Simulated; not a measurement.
TePt (CsCl type), relaxed and computed with several functionals (plane waves, PAW).

| functional | a (Å) | ΔH_f (eV/atom) | B₀ by P(V) fit (GPa) |
|---|---|---|---|
| PBE | 3.442 | 0.17 | 126 |
| PBEsol | ___ | ___ | ___ |
| r²SCAN | 3.428 | 0.26 | 132 |

Problem. Complete the blanks.

Solution. 
- PBEsol, a (Å): 3.392
- PBEsol, ΔH_f (eV/atom): 0.14
- PBEsol, B₀ by P(V) fit (GPa): 147

Typed or built starts, not in the databases checked: TePt, CsCl type. All cells were relaxed under the symmetry of their starts (and spin orders); stability against distortions was not tested throughout. Named crystals with no word on spin ran without spin polarisation. Scalar-relativistic: spin–orbit coupling is off unless named, which matters more the heavier the elements.

Potentials: the earlier of the program's two PAW sets. The files were generated under PBE; for other functionals the program regenerates the frozen cores, and for LDA and PBEsol the local potential too.

The program is a plane-wave DFT code.

Formation energies count from the lowest solids of the elements computed at the same level, not from gases.
